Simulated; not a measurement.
According to plane-wave PAW PBEsol, Ge₂Mo in the MoSi2 or CaC2 type structure (I4/mmm) relaxes to a = 3.297 Å, c = 8.184 Å. Its formation energy from the elements is -0.24 eV/atom, with no fitted shifts.

Electronic character: metallic (no gap). Gap from PBEsol with spin–orbit coupling: none (metallic).

An equation-of-state fit gives a bulk modulus of 179 GPa. The relaxed-ion elastic constants in GPa are C11 = 332, C12 = 116, C13 = 88.7, C33 = 367, C44 = 155, C66 = 173. The elastic constants imply a Debye temperature near 534 K. The highest mode at Γ lies at 265 cm^-1.

The workflow started from a Materials Project entry (that database holds measured and hypothetical structures alike); the Crystallography Open Database copy checked does not list it. COD files the formula under space group No. 62, so this cell is another polymorph or a model. Whether it is the stable phase at ambient conditions was not checked. Symmetry was held in the PBEsol relaxation; of distortions, only those at the zone centre were tested. The run is not spin-polarised. As this level gives no gap, shear constants depend on the k-mesh and smearing (Fermi–Dirac, 0.1 eV here). As this level gives no gap, phonon frequencies hold no LO–TO term and depend on the k-mesh and smearing (Fermi–Dirac, 0.1 eV here). On the denser mesh and wider smearing of the elastic run this cell carries a stress of 0.5 GPa. The references are the lowest solids computed at this level, not always the standard phases. Scalar-relativistic: spin–orbit coupling is off unless named, which matters more the heavier the elements.

Potentials: the later of the program's two PAW sets.
